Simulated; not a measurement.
WC:
```
CELL_PARAMETERS angstrom
      0.00000     2.18996     2.18996
      2.18996     0.00000     2.18996
      2.18996     2.18996     0.00000
ATOMIC_POSITIONS crystal
  C  0.00000 0.00000 0.00000
  W  0.50000 0.50000 0.50000
```

Relaxed with PBE. Special points in fractions of this cell's reciprocal vectors: Γ (0.000, 0.000, 0.000); X (0.500, 0.000, 0.500); U (0.625, 0.250, 0.625); K (0.375, 0.375, 0.750); L (0.500, 0.500, 0.500); W (0.500, 0.250, 0.750).

Task: List the band energies nearest the Fermi level at these points for PBE in a plane-wave PAW code.

Result: In eV from the Fermi level; about four levels below and three above (degenerate sets whole), none deeper than 8.9 eV; … stands for higher levels left out; points with the same levels are listed once.

```
k                                below           above
-  -----------------------------------  --------------
Γ  -2.81 -2.81 -2.81 -1.11 -1.11 -1.11               …
X              -5.84 -5.64 -2.55 -2.55  0.81 2.23 2.23
U              -7.03 -5.98 -4.93 -1.74  1.39 2.48 4.82
L                          -6.66 -6.66  1.00 1.00 2.29
W                    -6.38 -6.12 -6.12  0.44 0.44 2.24
```

Space group Fm-3m (rock salt). The cell is a constructed one: a structure type filled with these elements; the Crystallography Open Database copy checked does not list it. It is not the phase usual at ambient conditions (space group No. 187). The PBE relaxation kept the symmetry of its start; its stability against distortions is not shown here. The run is not spin-polarised. Its formation energy is positive at this level, so the cell may be metastable or incomplete. Scalar-relativistic: spin–orbit coupling is off unless named, which matters more the heavier the elements.

Potentials: the later of the program's two PAW sets.
